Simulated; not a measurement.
**How far is this Zr3TiSi8 from the hull?**

These are results of an electronic-structure code, DFT PBE, scalar-relativistic, plane waves, PAW, not measurements. Settings: cutoff 420 eV, Γ-centred meshes spaced at most about 0.3 Å⁻¹, and about 0.25 Å⁻¹ or finer for metals (2π included), Gaussian smearing. No spin polarisation.

Energies over the elements count from the elements' standard structures at the same level, with no fitted energy shifts.

Temperature and zero-point effects are left out.

The competitors are the elements and 18 reference phases of this chemical system (from databases or known types, among them Ti3Si, Ti5Si, Ti5Si3, Ti5Si4, TiSi, TiSi2, Zr2Si, Zr3Si), relaxed at the same level; other known phases may be missing.

The candidate was reached from: Ti/Zr ordered on a cell of TiSi2.

```
CELL_PARAMETERS angstrom
2.52146 -4.44665 0.00000
2.52146 4.44665 0.00000
0.00000 0.00000 8.60974
ATOMIC_POSITIONS crystal
Zr 0.00000 0.50000 0.24795
Zr 0.50000 0.00000 0.75205
Zr 0.50000 0.50000 0.50000
Ti 0.00000 0.00000 0.00000
Si 0.00000 0.50000 0.59492
Si 0.50000 0.00000 0.08981
Si 0.00000 0.50000 0.91019
Si 0.50000 0.00000 0.40508
Si 0.50000 0.50000 0.84792
Si 0.00000 0.00000 0.33874
Si 0.50000 0.50000 0.15208
Si 0.00000 0.00000 0.66126
```

Question: Into what would it decompose?

Answer: Its formation energy is -0.543 eV/atom. The lowest competing mixture at this composition is this:

| phase | space group | source | share of atoms | ΔE_f (eV/atom) |
| --- | --- | --- | --- | --- |
| TiSi2 | Cmcm (No. 63) | Materials Project | 0.2500 | -0.566 |
| ZrSi2 | Cmcm (No. 63) | Materials Project | 0.7500 | -0.666 |

The mixture lies at -0.641 eV/atom, and the candidate lies 98 meV/atom above it. The candidate matches no cell in the subsets of the Crystallography Open Database and the Materials Project at hand. It is metastable at best. Checks: no imaginary mode at Γ (other wave vectors untested).
